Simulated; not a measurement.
Relaxed structure of propene on the (101) surface of Sn, one molecule per 58.7 Å² (the molecule's atoms stand last):

```
Sn C H
1.0
     9.76992    0.00000    0.00000
    -3.25664    6.01076    0.00000
     0.00000    0.00000   26.37726
Sn C H
18 3 6
Direct
  0.09785 0.29355 0.30329
  0.09785 0.79355 0.30329
  0.43118 0.29355 0.30329
  0.43118 0.79355 0.30329
  0.76452 0.29355 0.30329
  0.76452 0.79355 0.30329
  0.20408 0.61373 0.39888
  0.20490 0.11431 0.39932
  0.53892 0.61571 0.39927
  0.53757 0.11437 0.39936
  0.87217 0.61442 0.39878
  0.87211 0.11714 0.39894
  0.31159 0.93486 0.49537
  0.31119 0.43559 0.49499
  0.64610 0.93739 0.49490
  0.64590 0.43704 0.49492
  0.97863 0.93563 0.49468
  0.97909 0.43817 0.49521
  0.87484 0.14636 0.63488
  0.00248 0.37900 0.62766
  0.98215 0.55774 0.62116
  0.87688 0.03702 0.60445
  0.88885 0.07564 0.67077
  0.75983 0.13803 0.63467
  0.12113 0.40127 0.62702
  0.86613 0.54418 0.62105
  0.08035 0.72339 0.61565
```

Computed with an electronic-structure code, DFT PBE+D3(BJ), scalar-relativistic, plane waves, PAW. Cutoff 420 eV; k points 2×3×1 on the computed 27-atom cell (Γ-centred); Gaussian smearing, width 0.10 eV; no spin polarisation. A dipole correction removes the field between periodic images along c.

The slab and the molecular layer are also computed alone at these places.

(1) How does the adsorption energy per molecule split into interaction and deformation?

(2) How much charge moves across the plane at z = 14.51 Å, midway between slab and molecule?

(3) How does the density difference (whole less rigid parts, positive where electrons gather), summed over the plane, run along c?

## Answers

(1) E_ads = -0.337 eV: interaction of the rigid parts -0.324 eV, deformation of the slab +0.007 eV, deformation of the molecule with its lateral interactions -0.021 eV.

(2) About 0.01 electrons a cell move down to the slab; half the integral of |Δρ| is 0.13 e.

(3)
```
z (Å)  Δρ (e/Å)
 6.01     0.001
 6.15     0.001
 6.45     0.001
 6.59     0.001
 6.89     0.001
 7.03     0.001
 7.18     0.000
 7.47    -0.002
 7.62    -0.002
 7.91    -0.003
 8.06    -0.003
 8.21    -0.002
 8.50     0.001
 8.65     0.002
 8.79     0.003
 9.09     0.004
 9.23     0.002
 9.53    -0.001
 9.67    -0.003
 9.82    -0.004
10.11    -0.002
10.26    -0.001
10.55     0.001
10.70     0.001
10.84     0.002
11.14     0.004
11.28     0.003
11.58    -0.003
11.72    -0.005
11.87    -0.006
12.16    -0.002
12.31     0.001
12.60     0.005
12.75     0.005
12.90     0.007
13.19     0.011
13.34     0.012
13.48     0.010
13.77     0.001
13.92    -0.001
14.21     0.006
14.36     0.012
14.51     0.018
14.80     0.028
14.95     0.028
15.24     0.018
15.39     0.010
15.53     0.000
15.83    -0.023
15.97    -0.029
16.27    -0.014
16.41    -0.001
16.56     0.002
16.85    -0.015
17.00    -0.019
17.29    -0.017
17.44    -0.014
17.58    -0.011
17.88    -0.006
18.02    -0.004
18.17    -0.003
18.46    -0.001
18.61    -0.001
18.90     0.000
19.05     0.000
19.20     0.000
19.49     0.000
19.64     0.000
19.93     0.000
20.08     0.000
```

The reference crystal is a form of Sn, which isn't its usual structure.

Wall times, where recorded: PBE+D3(BJ) cell relaxation, 2.8 s; PBE+D3(BJ) single point (3 runs, 9 to 27 atoms), 4.8 to 36 s each; PBE+D3(BJ) relaxation (4 runs, 9 to 27 atoms), 64 s to 25 min each. They ran on 4 threads of various AMD EPYC, Arm Neoverse and Intel Xeon processors. Launch command of the longest: `dft run input.yaml --threads 4 --pin off --max-ram 10240MiB --backend cpu --events-out ev --progress --plain --runs-dir out`. The times give a sense of scale, and aren't a controlled comparison. The hosts were shared, and the program was a development build.
